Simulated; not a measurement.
SnSe3: balancing the decomposition

Computed with DFT PBE, scalar-relativistic, plane waves, PAW. All cells share a 420 eV cutoff and Γ-centred k meshes spaced at most about 0.3 Å⁻¹ (about 0.25 or finer for metals, 2π included). No spin polarisation.

Formation energies are uncorrected and refer to the elements' standard structures at the same level. The references include grey tin.

These are static total energies at zero pressure. Weakly bound directions are ill-defined at this level, which has no dispersion term (SnSe3 I4/mmm, SnSe2 P-3m1). The reference form of Se is held partly by dispersion forces, which this level lacks.

A trial structure of SnSe3 (reached from: PmTm3 type (I4/mmm); relaxed: space group I4/mmm (No. 139), a = 3.913 Å, c = 14.159 Å) has a formation energy of 0.056 eV/atom. At its composition the lowest mixture among the elements and 3 reference phases computed alike (others may be missing) consists of these:

```json
{"phase": "Se (solid)", "source": "element", "ΔE_f (eV/atom)": "0.000"}
{"phase": "SnSe2 (P-3m1)", "source": "COD", "ΔE_f (eV/atom)": "-0.342"}
```

Task: Write the balanced decomposition and find its energy per atom, per formula unit and per mole of formula units.

Result: Balancing Sn and Se gives SnSe3 → Se + SnSe2. The left side holds 4 atoms, and the products take 1/4 (Se) and 3/4 (SnSe2) of them. The mixture therefore lies at 1/4 × (0.000) + 3/4 × (-0.342) = -0.257 eV/atom. The reaction energy is -0.257 − (0.056) = -0.313 eV/atom. Times 4 atoms that is -1.252 eV per SnSe3, and times 96.485 it is -121 kJ per mole of SnSe3. Decomposition is downhill, so the trial structure is unstable against this mixture.
